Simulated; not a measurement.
**A decomposition energy, worked out: Hf7S**

The calculation used an electronic-structure code, DFT PBE, scalar-relativistic, plane waves, PAW. Settings: cutoff 420 eV, Γ-centred meshes spaced at most about 0.3 Å⁻¹, and about 0.25 Å⁻¹ or finer for metals (2π included), Gaussian smearing. No spin polarisation.

Energies over the elements count from the elements' standard structures at the same level, with no fitted energy shifts.

These are static total energies at zero pressure. These runs have no spin–orbit coupling, which can matter for Hf. The reference form of S is held partly by dispersion forces, which this level lacks.

A trial structure of Hf7S (reached from: Mg7Sb type (P-6m2); relaxed: space group P-6m2 (No. 187), a = 6.201 Å, c = 5.095 Å) has a formation energy of -0.003 eV/atom. At its composition the lowest mixture among the elements and 4 reference phases computed alike (others may be missing) consists of these:

```
          phase             source  ΔE_f (eV/atom)
     Hf (solid)            element          -0.001
Hf2S (P6_3/mmc)  Materials Project          -1.025
```

The lowest database cell of Hf (-0.001) lies slightly below the reference, hence the non-zero entry.

Question: Write the balanced decomposition and find its energy per atom, per formula unit and per mole of formula units.

Answer: Balancing Hf and S gives Hf7S → 5 Hf + Hf2S. The left side holds 8 atoms, and the products take 5/8 (Hf) and 3/8 (Hf2S) of them. The mixture therefore lies at 5/8 × (-0.001) + 3/8 × (-1.025) = -0.385 eV/atom. The reaction energy is -0.385 − (-0.003) = -0.382 eV/atom. Times 8 atoms that is -3.056 eV per Hf7S, and times 96.485 it is -295 kJ per mole of Hf7S. Decomposition is downhill, so the trial structure is unstable against this mixture.
